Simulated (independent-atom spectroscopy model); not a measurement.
**Simulated characterisation of EuPd₃S₄**

Density 6.591 g/cm³ (from a DFT-relaxed cell); formula mass 599 g/mol; mass fractions Eu 25.4 %, Pd 53.2 %, S 21.4 %.

**Photoelectron survey.** Simulated survey. Each area is atoms × Dirac-Hartree-Slater cross section × dipole angular factor (unpolarised light) × TPP-2M mean free path, with flat transmission and tabulated elemental binding energies, so there are no chemical shifts. The TPP-2M gap parameter is set to 0, which shortens the paths if the solid is an insulator. At this photon energy non-dipole terms are ignored and TPP-2M is extrapolated. Listed are full shells bound by more than 14 eV, with kinetic energy above 150 eV and area above 1 % of the strongest (a doublet is listed only if both partners pass the cuts on binding and kinetic energy, and then whole if its stronger partner passes 1 %); Auger lines and the 2s levels of N, O and F are left out, and shallow levels are bands in real solids.

Conditions: photon energy 9251.7 eV, 60° between source and analyser.

| binding energy (eV) | assignment | relative intensity |
| --- | --- | --- |
| 22.0 | Eu 5p | 1.3 |
| 50.9 | Pd 4p3/2 | 3.5 |
| 55.7 | Pd 4p1/2 | 2.0 |
| 87.1 | Pd 4s | 4.0 |
| 127.7 | Eu 4d5/2 | 2.1 |
| 133.0 | Eu 4d3/2 | 1.6 |
| 230.9 | S 2s | 4.7 |
| 257.0 | Eu 4p3/2 | 5.9 |
| 284.0 | Eu 4p1/2 | 3.5 |
| 335.2 | Pd 3d5/2 | 3.7 |
| 340.5 | Pd 3d3/2 | 2.6 |
| 360.0 | Eu 4s | 4.1 |
| 532.3 | Pd 3p3/2 | 21.0 |
| 559.9 | Pd 3p1/2 | 12.0 |
| 671.6 | Pd 3s | 20.4 |
| 1127.5 | Eu 3d5/2 | 10.2 |
| 1158.6 | Eu 3d3/2 | 7.6 |
| 1481.0 | Eu 3p3/2 | 24.6 |
| 1614.0 | Eu 3p1/2 | 14.2 |
| 1800.0 | Eu 3s | 14.5 |
| 2472.0 | S 1s | 55.5 |
| 3173.0 | Pd 2p3/2 | 100.0 |
| 3330.0 | Pd 2p1/2 | 56.5 |
| 3604.0 | Pd 2s | 75.5 |
| 6977.0 | Eu 2p3/2 | 56.5 |
| 7617.0 | Eu 2p1/2 | 25.9 |
| 8052.0 | Eu 2s | 13.7 |

**X-ray optical constants.** Computed refractive index n = 1 − δ + iβ (Henke tables, independent atoms, no near-edge structure). The attenuation length counts photoabsorption alone, and no critical angle is given where β exceeds 0.3 δ.

```csv
hν (eV),δ,β,attenuation length (μm),critical angle (°)
183.3,1.074e-02,9.298e-03,0.0579,–
392.4,2.716e-03,2.736e-03,0.0919,–
929.7,1.055e-03,3.835e-04,0.277,–
971,9.666e-04,3.342e-04,0.304,–
1253.6,6.168e-04,2.420e-04,0.325,–
4780,5.144e-05,8.126e-06,2.54,0.581
9251.7,1.406e-05,1.165e-06,9.16,0.304
11600,8.978e-06,5.058e-07,16.8,0.243
22162.9,2.409e-06,4.457e-08,99.9,0.126
```

The total electron density is 1.75 per Å³.

**Electron mean free paths.** Computed with TPP-2M (inelastic) and free-atom Dirac partial waves (elastic, transport); the effective attenuation length for overlayers is L = λ(1 − 0.738 ω) with albedo ω = λ/(λ + λ_tr). The TPP-2M gap parameter is set to 0, which shortens the paths if the solid is an insulator. Both formulas are extrapolated above 2 keV.

TPP-2M valence count per formula unit: 62; free-electron plasmon energy 23.8 eV.

```
energy (eV)  inelastic λ (nm)  elastic (nm)  transport (nm)  albedo  attenuation length (nm)
        300             0.787         0.528            1.63   0.325                    0.598
        500              1.10         0.688            2.51   0.304                    0.850
        700              1.39         0.820            3.53   0.282                     1.10
       1200              2.07          1.10            6.61   0.239                     1.71
       2000              3.09          1.46            12.7   0.196                     2.64
       5000              6.50          2.57            46.1   0.124                     5.91
       5210              6.73          2.64            49.1   0.121                     6.13
       6180              7.76          2.96            63.6   0.109                     7.13
```
